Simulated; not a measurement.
Formation energies at 0 K from plane-wave PAW r²SCAN, against the elements in the same set-up, with no fitted corrections:

```csv
phase,ΔH_f (eV/atom)
"Ge3Mo5, I4/mcm (Ge on 4a, Ge on 8h, Mo on 16k, Mo on 4b)",-0.109
"GeMo, rock salt",0.482
"Ge2Mo, Pnma (Ge on 4c, Ge on 4c, Mo on 4c)",-0.147
```

Task: Is Ge2Mo, Pnma (Ge on 4c, Ge on 4c, Mo on 4c) stable against these phases and the elements?

Result: The lowest competing mixture is 0.53 Ge3Mo5 + 0.47 Ge (fractions of atoms) at -0.058 eV/atom, so it lies 89 meV/atom below it and is stable within this set. The full set behind this holds at least three quarters of the ordered compounds of these elements in the selection from the Crystallography Open Database that was checked; others could change the result.

Constructed cells (a structure type filled with these elements, in neither database checked): GeMo, rock salt. Standing as an ambient phase not checked: Ge2Mo, Pnma (Ge on 4c, Ge on 4c, Mo on 4c); Ge3Mo5, I4/mcm (Ge on 4a, Ge on 8h, Mo on 16k, Mo on 4b). Unstable at this level: GeMo, rock salt. All cells were relaxed under the symmetry of their starts (and spin orders); stability against distortions was not tested throughout. Rows with no word on spin ran without spin polarisation. Scalar-relativistic: spin–orbit coupling is off unless named, which matters more the heavier the elements.

Potentials: the later of the program's two PAW sets.

Formation energies count from the lowest solids of the elements computed at the same level, not from gases.
